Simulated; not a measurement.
Relaxed candidate structures of ZnSnN2:

A. Amm2 (No. 38), oS8; a = 3.0010 Å, b = 3.8193 Å, c = 9.7524 Å, α = β = γ = 90.00°; N 4e (0.500, 0.336, 0.176); Zn 2a (0.000, 0.000, 0.074); Sn 2b (0.500, 0.500, 0.877); non-magnetic

B. P-6m2 (No. 187), hP4; a = b = 3.6293 Å, c = 4.4799 Å, α = β = 90.00°, γ = 120.00°; Zn 1a (0.000, 0.000, 0.000); Sn 1f (0.667, 0.333, 0.500); N 1b (0.000, 0.000, 0.500); N 1e (0.667, 0.333, 0.000); non-magnetic

C. R-3m, hexagonal axes (No. 166), hR4; a = b = 4.625 Å, c = 7.804 Å, α = β = 90.00°, γ = 120.00°; N 6c (0.000, 0.000, 0.261); Sn 3a (0.000, 0.000, 0.000); Zn 3b (0.000, 0.000, 0.500); non-magnetic

D. I-42d (No. 122), tI16, chalcopyrite type; a = b = 4.733 Å, c = 9.565 Å, α = β = γ = 90.00°; Zn 4a (0.000, 0.000, 0.000); Sn 4b (0.000, 0.000, 0.500); N 8d (0.244, 0.250, 0.125); non-magnetic

E. P4/mmm (No. 123), tP4, AFLOW prototype ABC2_tP4_123_d_a_f (as in CaCuO2); a = b = 3.940 Å, c = 3.102 Å, α = β = γ = 90.00°; N 2f (0.000, 0.500, 0.000); Sn 1d (0.500, 0.500, 0.500); Zn 1a (0.000, 0.000, 0.000); non-magnetic

Q: Rank these by energy per atom (lowest first), as PBEsol (plane waves to 420 eV, PAW, scalar-relativistic) gives it.

A: D (reference), B (+0.24 eV/atom), A (+0.42 eV/atom), E (+0.76 eV/atom), C (+1.00 eV/atom)

The lowest structure calculated, Pna2₁, oP16, non-magnetic, is not among these; it lies 0.01 eV/atom below the lowest of them. 1 run with a doubtful electronic state, a coarser numerical grid, an end not at rest or a source that can't be used is left out. Each run could gain symmetry but not lose that of its start, so entries can be saddle points. All of these are generated cells (placed on structure types, drawn at random, substituted or restacked) that were not matched to a known phase here. Each structure is listed in the lowest spin state found for it. Static energies at zero pressure. The runs use different k-meshes, so differences are rounded accordingly. No spin polarisation in the result.
